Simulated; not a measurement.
MoS2:
```xyz
3
Lattice="1.5880 0.9169 6.2239 -1.5880 0.9169 6.2239 0.0000 -1.8337 6.2239" Properties=species:S:1:pos:R:3 pbc="T T T"
Mo     0.0000     0.0000     0.0000
S      0.0000     0.0000    13.9995
S      0.0000     0.0000    10.8953
```

Relaxed with r²SCAN+D4. Special points in fractions of this cell's reciprocal vectors: Γ (0.000, 0.000, 0.000); T (0.500, 0.500, 0.500); H2 (0.819, 0.181, 0.500); H0 (0.500, -0.181, 0.181); L (0.500, 0.000, 0.000); S0 (0.341, -0.341, 0.000); S2 (0.659, 0.000, 0.341); F (0.500, 0.000, 0.500).

List the band energies nearest the valence-band maximum at these points for plane-wave PAW r²SCAN+D4 with spin–orbit coupling.

In eV from the valence-band maximum; about four levels below and three above (degenerate sets whole), none deeper than 8.9 eV; points with the same levels are listed once.

```tsv
k	below	above
Γ	-1.40 -1.40 -1.13 -1.13	2.13 2.13 2.22 2.22
T	-2.33 -2.33 0.00 0.00	2.22 2.22 2.29 2.29
H2	-2.95 -2.93 -0.85 -0.70	1.06 1.07 2.45
L	-1.77 -1.77 -1.47 -1.47	1.68 1.68 2.12 2.12
S0	-3.00 -2.98 -0.83 -0.68	1.03 1.04 2.45
F	-1.93 -1.93 -1.31 -1.31	1.64 1.64 2.24 2.24
```

Space group R3m. Symmetry was held in the r²SCAN+D4 relaxation. No spin polarisation was allowed.

Potentials: the later of the program's two PAW sets.
